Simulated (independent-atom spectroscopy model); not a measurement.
## X-ray reflectivity of GaN / ZnSe / MgO

Calculated: specular X-ray reflectivity by Parratt recursion with Névot-Croce roughness and Henke factors; no beam divergence or background; θ is the grazing angle of incidence, not 2θ. Photon energy 10000 eV; layers from the top.

| layer | density (g/cm³) | thickness (nm) | roughness of its top (nm) |
| --- | --- | --- | --- |
| GaN | 5.64 | 10.7 | 0.3 |
| ZnSe | 4.98 | 10.4 | 0.83 |
| MgO | 3.58 | substrate | 0.29 |

```
θ (°)  log₁₀ R
 0.09    -0.01
 0.13    -0.01
 0.17    -0.01
 0.21    -0.03
 0.25    -0.22
 0.29    -0.81
 0.33    -1.29
 0.37    -1.59
 0.41    -2.09
 0.45    -2.15
 0.49    -2.09
 0.53    -2.28
 0.57    -2.58
 0.61    -2.68
 0.65    -2.76
 0.69    -3.02
 0.73    -3.23
 0.77    -3.12
 0.81    -3.10
 0.85    -3.29
 0.89    -3.52
 0.93    -3.53
 0.97    -3.54
 1.01    -3.74
 1.05    -3.93
 1.09    -3.85
 1.13    -3.80
 1.17    -3.94
 1.21    -4.17
 1.25    -4.17
 1.29    -4.13
 1.33    -4.25
 1.37    -4.47
 1.41    -4.45
 1.45    -4.37
 1.49    -4.45
 1.53    -4.68
 1.57    -4.73
 1.61    -4.64
 1.65    -4.70
 1.69    -4.91
 1.73    -4.99
 1.77    -4.88
 1.81    -4.90
 1.85    -5.10
 1.89    -5.23
 1.93    -5.13
 1.97    -5.12
 2.01    -5.30
 2.05    -5.46
 2.09    -5.38
 2.13    -5.33
 2.17    -5.48
 2.21    -5.68
 2.25    -5.63
 2.29    -5.55
 2.33    -5.66
 2.37    -5.88
 2.41    -5.87
 2.45    -5.77
```

The reflectivity stays below one half from 0.29° on. Away from its ends the grid shows 11 minima deeper than 0.02 in log₁₀ R, and log₁₀ R is -5.8 at 2.45°.
